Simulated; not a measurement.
Ga2O3:
Space group R-3c, hexagonal axes (No. 167); a = b = 4.9848 Å, c = 13.4409 Å, α = β = 90.00°, γ = 120.00°

```
atom  site  symmetry       x       y       z
----  ----  --------  ------  ------  ------
Ga     12c        3.  0.0000  0.0000  0.1446
O      18e        .2  0.3036  0.3036  0.7500
```
(The calculation used a cell of 10 atoms; values per cell refer to that cell.)

Relaxed at zero pressure with r²SCAN in a plane-wave PAW code.

Problem. The volume is raised by 6 % and shape and atoms relax at that volume. What pressure results, and how do the axes share the change?

Solution. -12.0 GPa; a 1.8 %, b 1.8 %, c 2.3 %; the energy rises by 23 meV/atom.

Problem. The gap sampled on the k-mesh is 3.56 eV before. And after?

Solution. 2.92 eV.

Problem. Give the new structure.

Solution. 
Space group R-3c, hexagonal axes (No. 167); a = b = 5.073 Å, c = 13.756 Å, α = β = 90.00°, γ = 120.00°

```
atom  site  symmetry       x       y       z
----  ----  --------  ------  ------  ------
Ga     12c        3.  0.0000  0.0000  0.1447
O      18e        .2  0.3035  0.3035  0.7500
```

The phase is kept; no other phase was compared at this pressure.

The cell was relaxed with r²SCAN under the symmetry of its start. Scalar-relativistic: spin–orbit coupling is off unless named, which matters more the heavier the elements.

Potentials: the later of the program's two PAW sets.
